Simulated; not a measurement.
The figure of merit zT = S²σT/(κ_e + κ_L) asks for a large power factor and a small lattice thermal conductivity.

The reference row is Si. p-type doping of 1e20 cm⁻³, T = 300 K, cubic crystals. Assumed for all rows: τ = 5 fs, κ_L = 3 times the amorphous limit, Lorenz number 2.0×10⁻⁸ WΩ/K².

Methods, by column: gap, Seebeck coefficient, power factor at 10 fs: PBEsol with spin–orbit coupling, rigid bands, constant relaxation time, 300 K; summed sound speed, volume per atom: r²SCAN, elastic tensor and relaxed cell. Band-transport values of all rows: cell and atoms relaxed with PBEsol.

Runs started from generated or typed cells of the structure named: CdSe (for some of its values); InP (for some of its values); Si (for some of its values); GaAs (for some of its values). Spin–orbit coupling is left out unless named.

| crystal | E_g (eV) | S (μV/K) | power factor at 10 fs (μW/(cm·K²)) | v_l + 2v_t (km/s) | V (Å³/atom) |
|---|---|---|---|---|---|
| CdSe (zinc blende) | 0.36 | 133 | 6.15 | 6.9 | 28.84 |
| InP (zinc blende) | 0.54 | 154 | 11.8 | 10.3 | 25.76 |
| Si (diamond type), reference | 0.45 | 142 | 16.2 | 19.9 | 20.17 |
| GaAs (zinc blende) | 0.32 | 98 | 5.97 | 11.1 | 22.74 |

Working rules: power factor = value at 10 fs × τ/10 fs; σ = power factor/S²; κ = 3 × 0.5567 (v_l + 2v_t)/V^(2/3) + LσT, with LσT = 6.0×10⁻⁴ σ; zT = 0.03 × power factor/κ in these units.

Problem. Work out power factor, σ, κ and zT for InP.

Solution. 
power factor: 11.8 × 5/10 = 5.900 μW/(cm·K²); σ = 10⁶ × 5.900/(154)² = 248.8 S/cm; κ = 3 × 0.5567 × 10.3/25.76^(2/3) + 6.0×10⁻⁴ × 248.8 = 2.121 W/(m·K); zT = 0.03 × 5.900/2.121 = 0.083.

Problem. Put the candidates in order of zT, highest first.

Solution. The same steps for every row:

| crystal | power factor (μW/(cm·K²)) | σ (S/cm) | κ total (W/(m·K)) | zT |
|---|---|---|---|---|
| CdSe (zinc blende) | 3.075 | 173.8 | 1.330 | 0.069 |
| InP (zinc blende) | 5.900 | 248.8 | 2.121 | 0.083 |
| Si (diamond type), reference | 8.100 | 401.7 | 4.726 | 0.051 |
| GaAs (zinc blende) | 2.985 | 310.8 | 2.496 | 0.036 |

In order of zT, highest first: InP (0.083 ± 0.015) ≈ CdSe (0.069 ± 0.012), Si (0.051 ± 0.0090), GaAs (0.036 ± 0.0062). The ± follows from allowances picked for this note (Seebeck coefficient 5 %, power factor at 10 fs 15 %, summed sound speed 3 %, volume per atom 1 %, 10 % for the model), carried to first order and added in quadrature; ≈ joins neighbours closer than their two ± added in quadrature. 2 of the 3 others clearly beat the reference on this figure.

τ and κ_L are assumptions, so zT ranks band structures and softness and predicts no measured value: such a κ_L supposes heavy alloying or nanostructuring, and stiff single crystals conduct many times more. Whether the doping can be reached is untested. Where several phases of a formula are at hand, those over 0.1 eV/atom above the lowest were not drawn (by r²SCAN where it compared them, else by the largest value; a layered or molecular lowest phase counts only with a dispersion term); other phases could lie lower still. Rows are perfect crystals in the structures named, stable or not; films, defects and interfaces will differ. Rows were sampled with a lean to familiar crystals, related or not, whatever their agreement with measurement; tables with many equal figures were not kept. Limits of the draw: cubic crystals, gap of 0.15 to 3.5 eV, |S| over 40 μV/K, heavy elements only with spin–orbit coupling; no unfamiliar magnets, and cubic perovskites only if shown or known to be stable. As a rule kept out of such tables: 4f compounds, open-shell compounds run without a Hubbard term, cells found unstable in the tests at hand, cells close to a higher symmetry, and runs set to a pressure or over 12 % in volume from the crystal's fullest run.
